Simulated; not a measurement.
EuMgGe:
```xyz
12
Lattice="7.6179 0.0000 0.0000 0.0000 4.5063 0.0000 0.0000 0.0000 8.4891" Properties=species:S:1:pos:R:3 pbc="T T T"
Eu     3.6725     1.1266     6.9446
Eu     3.9454     3.3797     1.5445
Eu     0.1364     3.3797     2.7000
Eu     7.4815     1.1266     5.7891
Mg     1.0981     3.3797     7.9524
Mg     6.5198     1.1266     0.5367
Mg     2.7109     1.1266     3.7079
Mg     4.9070     3.3797     4.7813
Ge     5.9037     3.3797     7.5370
Ge     1.7142     1.1266     0.9522
Ge     5.5231     1.1266     3.2924
Ge     2.0948     3.3797     5.1967
```
The run started spin-polarised and ended ferromagnetic.

Relaxed with r²SCAN. Special points in fractions of this cell's reciprocal vectors: Γ (0.000, 0.000, 0.000); X (0.500, 0.000, 0.000); S (0.500, 0.500, 0.000); Y (0.000, 0.500, 0.000); Z (0.000, 0.000, 0.500); U (0.500, 0.000, 0.500); R (0.500, 0.500, 0.500); T (0.000, 0.500, 0.500).

**Question.** List the band energies nearest the Fermi level at these points for plane-wave PAW r²SCAN.

**Answer.** In eV from the Fermi level; about four levels below and three above (degenerate sets whole), none deeper than 8.9 eV; points with the same levels are listed once.

| k | below | above |
|---|---|---|
| Γ ↑ | -0.22 -0.21 -0.10 -0.05 | 0.09 0.16 0.34 |
| X ↑ | -0.11 -0.11 -0.02 -0.02 | 0.23 0.23 0.35 0.35 |
| S ↑ | -0.23 -0.23 -0.23 -0.23 | 0.50 0.50 0.50 0.50 |
| Y ↑ | -0.24 -0.24 -0.23 -0.23 | 0.03 0.03 1.02 1.02 |
| Z ↑ | -0.09 -0.09 -0.02 -0.02 | 0.19 0.19 1.53 1.53 |
| U ↑ | -0.17 -0.17 -0.17 -0.17 -0.03 -0.03 | 0.07 0.07 1.08 1.08 |
| R ↑ | -0.23 -0.23 -0.23 -0.23 | 0.27 0.27 0.27 0.27 |
| T ↑ | -0.18 -0.18 -0.17 -0.17 | 0.77 0.77 1.84 1.84 |
| Γ ↓ | -0.83 -0.50 -0.17 -0.11 | 0.33 0.57 1.35 |
| X ↓ | -0.90 -0.90 -0.59 -0.59 | 0.99 0.99 1.04 1.04 |
| S ↓ | -1.33 -1.33 -1.33 -1.33 | 1.39 1.39 1.39 1.39 |
| Y ↓ | -1.35 -1.35 -1.19 -1.19 | 0.66 0.66 1.78 1.78 |
| Z ↓ | -0.81 -0.81 -0.78 -0.78 | 1.03 1.03 2.26 2.26 |
| U ↓ | -0.80 -0.80 -0.63 -0.63 | 0.86 0.86 1.55 1.55 |
| R ↓ | -1.24 -1.24 -1.24 -1.24 | 1.00 1.00 1.00 1.00 |
| T ↓ | -1.39 -1.39 -1.23 -1.23 | 0.58 0.58 1.57 1.57 |

Space group Pnma. The workflow started from a Materials Project entry (that database holds measured and hypothetical structures alike); the Crystallography Open Database copy checked does not list it. Its standing as an ambient phase is unchecked. The r²SCAN relaxation kept the symmetry of its start; its stability against distortions is not shown here. The final state is ferromagnetic, chosen from 4 collinear starts compared on coarse meshes (ties went to the first, and starts can fall back to one state), not a proven ground state. The 4f shell is in the valence, and the state reached may lie above the lowest one. Other orbital occupations within this spin state were not tried. No Hubbard U is applied. Scalar-relativistic: spin–orbit coupling is off unless named, which matters more the heavier the elements.

Potentials: the later of the program's two PAW sets.
